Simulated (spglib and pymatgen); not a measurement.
Film: TbTe, Fm-3m (No. 225), a = b = c = 6.1658 Å, α = β = γ = 90.00°.

Substrate: AlN, P6₃mc (No. 186), a = b = 3.1286 Å, c = 5.0170 Å, α = β = 90.00°, γ = 120.00°; face (110).

Q: Find a small coincidence cell for low-index faces of TbTe on AlN (110), and its misfit.

A: Several could match; the one computed here: lattice matching after Zur and McGill, cells up to 250 Å², about 3 % in length and 1 % in angle, strain as put on the film; geometry alone, chemistry at the interface ignored.

```json
[
 {"film face": "(001)", "film meshes": "none", "substrate meshes": "–", "area (Å²)": "–", "side 1 (Å)": "–", "side 2 (Å)": "–", "angle (°)": "–", "strain 1 (%)": "–", "strain 2 (%)": "–"},
 {"film face": "(110)", "film meshes": "6", "substrate meshes": "6", "area (Å²)": "163.1", "side 1 (Å)": "10.84", "side 2 (Å)": "15.05", "angle (°)": "90.0", "strain 1 (%)": "+1.5", "strain 2 (%)": "-0.3"},
 {"film face": "(111)", "film meshes": "12", "substrate meshes": "7", "area (Å²)": "190.3", "side 1 (Å)": "11.40", "side 2 (Å)": "17.01", "angle (°)": "78.8", "strain 1 (%)": "-1.1", "strain 2 (%)": "-2.4"},
 {"film face": "(211)", "film meshes": "none", "substrate meshes": "–", "area (Å²)": "–", "side 1 (Å)": "–", "side 2 (Å)": "–", "angle (°)": "–", "strain 1 (%)": "–", "strain 2 (%)": "–"}
]
```

AlN: The structure is the DFT-relaxed one (GGA, GGA+U or r2SCAN) of Materials Project entry mp-661.

Coordinates from mp-1176 of the Materials Project (computed, not measured). Analysis: spglib and pymatgen, 0.01 Å.
